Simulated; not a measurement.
Input file of a DFT run on RaTe with the program:

```yaml
crystal:
  lattice:
    - [6.6511860701, 0.0, 0.0]
    - [0.0, 6.6511860701, 0.0]
    - [0.0, 0.0, 6.5002909466]
  atoms:
    - { symbol: Ra, position: [0.5, 0.0, 0.1449927035] }
    - { symbol: Ra, position: [0.0, 0.5, 0.8550072965] }
    - { symbol: Te, position: [0.0, 0.0, 0.0] }
    - { symbol: Te, position: [0.5, 0.5, 0.0] }
basis:
  ecutwfc: 600
  ecutrho_ratio: 5
kpoints:
  mp_grid: { grid: [4, 4, 4] }
hamiltonian:
  xc: pbesol
scf:
  occupations: { method: gaussian, width: 0.05 }
output:
  forces: true
  stress: true
  eigenvalues: true
relax:
  f_tol: 0.01
  max_steps: 40
  cell: { stress_tol: 0.1, fix: [volume] }
```

This is a trial structure: the heavier alkaline earths' oxides and chalcogenides take the rock-salt structure.

The output:

```
Pseudopotentials: kind: paw
Pseudopotential: Ra, paw, valence charge 20, recommended cutoff 540 eV (normal), Ra.paw
Pseudopotential: Te, paw, valence charge 16, recommended cutoff 420 eV (normal), Te.paw
Crystal: 4 atoms, lattice volume = 287.562 Å³
Basis set: ecut = 600 eV, 9601 PW (Γ), exchange–correlation on 120×120×120 points (8 copies of the dense FFT grid, shifted against one another)
Bands: 44, of which v1, the nominal top of the filled ones, is band 36 counted from 1 (35 counted from 0)
Symmetry: 16 space group operations
Space group: P4/nmm (ITA 129), of the structure as read, at distance tolerance 6.6e-5 Å
k-points: 18 of 64
Initial density: superposition of atomic densities (chi_scale 0.1, normalization cell, long waves kept (reshape's long-wave potential 0.01 eV rms))
Initial wavefunctions: pseudopotential atomic-orbital guess
Functional: x = pbesol(κ = 0.804, μ = 0.12346), c = pbesol(β = 0.046)
```

SCF trace (energy estimate counted from the last row; the run made several SCF loops, for ionic steps, more bands or searches for a lower state, numbered loop.iteration):
| iteration | ΔE (eV) | density residual (eV) |
| --- | --- | --- |
| 1.1 | -2.593 | 6.28e0 |
| 1.2 | -0.298 | 9.53e-1 |
| 1.3 | 0.010 | 1.42e-1 |
| 1.4 | 0.013 | 6.97e-3 |
| 1.5 | 3.4e-03 | 5.85e-4 |
| 1.6 | 1.2e-03 | 2.88e-5 |
| 1.7 | 8.4e-04 | 5.08e-6 |
| 1.8 | 8.3e-04 | 1.00e-7 |
| 1.9 | 8.3e-04 | 9.33e-9 |
| 2.1 | 5.1e-05 | 7.57e-4 |
| 2.2 | 2.0e-04 | 7.08e-5 |
| 2.3 | 1.7e-04 | 5.38e-6 |
| 2.4 | 3.0e-06 | 3.32e-7 |
| 2.5 | 0.000 | 4.82e-8 |
| 2.6 | 0.000 | 7.27e-9 |
| 3.1 | 2.0e-04 | 1.10e-8 |
| 3.2 | 1.1e-05 | 2.55e-9 |
| 3.3 | 2.0e-06 | 1.16e-9 |
| 3.4 | 0.000 | 5.29e-11 |

```
SCF converged after 4 iterations
Free energy (F): -44178.640379 eV
E sigma→0 (E₀):  -44178.640379 eV
Fermi energy:    4.101968 eV
--- Per-component energies (eV) ---
  E_band       = -2012.179030
  E_kinetic    = 1012.165416
  E_local      = -12447.400335  (includes V_loc(G=0)·N_el)
  E_nonlocal   = 361.688084
  E_hartree    = 5634.166281
  E_xc         = -1434.451851
  E_vxc        = -599.411585  (∫ρ·V_xc dr)
  E_paw        = -31690.711078  (= ΣΔE_a)
  E_vpaw       = -1607.554162  (= ΣTr[D̂ρ^β])
  E_aug_tail   = 0.000529  (compensation charges beyond the density's cutoff)
  E_ewald      = -5615.283485
  E_core_change = 1.186059  (= ΣΔE_core)
  E_smearing   =  0.000000  (= −TS)
--- Forces (eV/Å), atoms counted from 1 ---
  atom   1  Ra     0.00000000     0.00000000     0.00184837
  atom   2  Ra     0.00000000     0.00000000    -0.00184837
  atom   3  Te     0.00000000     0.00000000     0.00000000
  atom   4  Te     0.00000000     0.00000000     0.00000000
--- Stress (GPa, compression-positive) ---
       -0.434516       0.000000       0.000000
        0.000000      -0.434516       0.000000
        0.000000       0.000000      -0.353904
  P = ⅓ Tr σ = -0.4076 GPa (-4.076 kbar)
--- Relaxed structure (2 steps of the walk, 2 accepted, 1 SCFs on fresh bases) ---
  F+E_penalty+E_count = -44178.64037920 eV   max|allowed force component| = 1.848e-3 eV/Å   (the final SCF, on the basis selected at the relaxed cell)
  cell:  # Å, volume = 287.5617 Å³
    - [6.64140, 0.00000, 0.0]
    - [0.00000, 6.64140, 0.0]
    - [0.0, 0.0, 6.51947]
  atoms:
    - { symbol: Ra, position: [0.5, 0.00000, 0.14348] }
    - { symbol: Ra, position: [0.00000, 0.5, 0.85652] }
    - { symbol: Te, position: [0.00000, 0.00000, 0.00000] }
    - { symbol: Te, position: [0.5, 0.5, 0.00000] }
```

In short (PBEsol): energy lowered by 0.2 meV/atom, pressure -0.4 GPa, gap on the mesh 1.38 eV.

It took roughly 3 core-minutes on a shared host.

Kohn–Sham gaps of semilocal functionals lie under measured ones, often by a third or more. Spin–orbit coupling, which matters for such heavy elements, is left out.
